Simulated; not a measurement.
A starting guess for HfScTaN₃:

```xyz
6
Lattice="3.2000 0.0000 0.0000 -1.6000 2.7713 0.0000 0.0000 0.0000 7.8600" Properties=species:S:1:pos:R:3 pbc="T T T"
Hf     0.0000     0.0000     0.0000
Sc     0.0000     1.8475     2.6200
Ta     1.6000     0.9238     5.2400
N      1.6000     0.9238     1.3100
N      0.0000     0.0000     3.9300
N      0.0000     1.8475     6.5500
```

**Question.** What pressure and largest force component does plane-wave PAW r²SCAN find here?

**Answer.** -11.8 GPa and 0.74 eV/Å.

**Question.** Cell and atoms are relaxed under the start's symmetry. What changes?

**Answer.** The volume shrinks by 4.3 % and the energy changes by -27 meV/atom; space group P3m1. Structure at the end of this first relaxation, on a coarse k-mesh:
```xyz
6
Lattice="3.1602 0.0000 0.0000 -1.5801 2.7368 0.0000 0.0000 0.0000 7.7163" Properties=species:S:1:pos:R:3 pbc="T T T"
Hf     0.0000     0.0000    -0.0350
Sc     0.0000     1.8246     2.6115
Ta     1.5801     0.9123     5.1513
N      1.5801     0.9123     1.2608
N      0.0000     0.0000     3.8990
N      0.0000     1.8246     6.4032
```

The start of the workflow was typed in or built on a structure type; neither database checked (COD, Materials Project) lists it. Whether it is the stable phase at ambient conditions was not checked. Symmetry was held in the r²SCAN relaxation; whether a distortion lowers the energy is not shown. No spin polarisation was allowed. Spin–orbit coupling is left out wherever it is not named.

Potentials: the earlier of the program's two PAW sets. The files were generated under PBE; for other functionals the program regenerates the frozen cores, and for LDA and PBEsol the local potential too.
